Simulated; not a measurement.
**Polymorphs and borrowed structures of CsGeCl3**

CsGeCl3 was placed in 4 structures, taken from a database of computed structures, borrowed from other compounds or built from prototypes, and relaxed with PBEsol and then r2SCAN+rVV10, symmetry kept. Energies are static, from a final single point; gaps are the least over its mesh and special points. Computed values for non-magnetic cells; some structures come from databases, others from prototypes and may be hypothetical.

```json
{"start": "database cell R3m (5 atoms)", "ends in": "R3m", "volume (Å³/atom)": "31.04", "energy, r2SCAN+rVV10 (meV/atom)": "0", "gap, r2SCAN+rVV10 (eV)": "2.07", "shaken (PBEsol)": "returns (10 atoms)"}
{"start": "NaFeF3 type (No. 63)", "ends in": "Cmcm", "volume (Å³/atom)": "28.84", "energy, r2SCAN+rVV10 (meV/atom)": "83", "gap, r2SCAN+rVV10 (eV)": "2.65", "shaken (PBEsol)": "not tested"}
{"start": "CsInF3 type (No. 225)", "ends in": "Pm-3m", "volume (Å³/atom)": "28.65", "energy, r2SCAN+rVV10 (meV/atom)": "19", "gap, r2SCAN+rVV10 (eV)": "0.84", "shaken (PBEsol)": "not tested"}
{"start": "NaNbO3 type (No. 148)", "ends in": "R-3m", "volume (Å³/atom)": "33.74", "energy, r2SCAN+rVV10 (meV/atom)": "69", "gap, r2SCAN+rVV10 (eV)": "3.95", "shaken (PBEsol)": "not tested"}
```
Energies count from the lowest cell; the last column tells what a randomly displaced small cell does when relaxed without symmetry, which tests only the distortions that fit it.

Of the symmetric cells the lowest is the one started from database cell R3m (5 atoms), which ends in R3m (No. 160), 19 meV an atom below the next (CsInF3 type (No. 225)). Other structures, not tried here, could lie lower.

The cells in order of energy (the first three):
- database cell R3m (5 atoms): R3m, 31.04 Å³ an atom. Around Cs lie 12 Cl at 3.80–3.82 Å; around Ge lie 6 Cl at 2.38–3.00 Å; around Cl lie 2 Ge at 2.38–3.00 Å and 4 Cs at 3.80–3.82 Å.
- CsInF3 type (No. 225): Pm-3m, 28.65 Å³ an atom. Cs has 12 Cl at 3.70 Å; Ge has 6 Cl at 2.62 Å; Cl has 2 Ge at 2.62 Å and 4 Cs at 3.70 Å.
- NaNbO3 type (No. 148): R-3m, 33.74 Å³ an atom. Cs has 9 Cl at 3.53–3.64 Å; Ge has 3 Cl at 2.35 Å; Cl has 1 Ge at 2.35 Å and 3 Cs at 3.53–3.64 Å.

The lowest symmetric cell:
```
CELL_PARAMETERS angstrom
3.79722 2.19233 3.10708
-3.79722 2.19233 3.10708
0.00000 -4.38465 3.10708
ATOMIC_POSITIONS crystal
Cs 0.99754 0.99754 0.99754
Ge 0.51201 0.51201 0.51201
Cl 0.49615 0.49615 0.95415
Cl 0.49615 0.95415 0.49615
Cl 0.95415 0.49615 0.49615
```

Spin-orbit coupling is left out.

Wall-clock times with 5 to 10 atoms in the input: r2SCAN+rVV10 single point (4 runs), 12 to 57 s each; PBEsol relaxation (5 runs), 13 to 87 s each; r2SCAN+rVV10 relaxation (4 runs), 20 s to 2.4 min each. They ran on 2 to 4 threads of Arm Neoverse V1 or Intel Xeon Platinum 8488C (Sapphire Rapids). Launch command of the longest: `dft run input.yaml --threads 4 --pin off --max-ram 4608MiB --backend cpu --events-out ev --progress --plain --runs-dir out`. Each time covers all that its run computed. The hosts were shared, so the times are rough. The program was a development build.
